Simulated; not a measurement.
Formation energies at 0 K from LDA (plane waves, PAW), against the elements in the same set-up, with no fitted corrections:

| phase | ΔH_f (eV/atom) |
|---|---|
| Zr2Cu, MoSi2 or CaC2 type | -0.126 |
| ZrCu, P2_1/m (Zr on 2e, Cu on 2e) | -0.142 |

Q: Is ZrCu5, F-43m (Zr on 4a, Cu on 4d, Cu on 16e) stable against these phases and the elements? Estimate its formation energy too.

A: Its ΔH_f is -0.140 eV/atom. The lowest competing mixture is 0.67 Cu + 0.33 ZrCu (fractions of atoms) at -0.047 eV/atom, so it lies 93 meV/atom below it and is stable within this set. The full set behind this holds at least three quarters of the ordered compounds of these elements in the selection from the Crystallography Open Database that was checked; others could change the result.

Standing as an ambient phase not checked: ZrCu5, F-43m (Zr on 4a, Cu on 4d, Cu on 16e); Zr2Cu, MoSi2 or CaC2 type; ZrCu, P2_1/m (Zr on 2e, Cu on 2e). All cells were relaxed under the symmetry of their starts (and spin orders); stability against distortions was not tested throughout. Rows with no word on spin ran without spin polarisation. Scalar-relativistic: spin–orbit coupling is off unless named, which matters more the heavier the elements.

Potentials: the later of the program's two PAW sets.

Formation energies count from the lowest solids of the elements computed at the same level, not from gases.
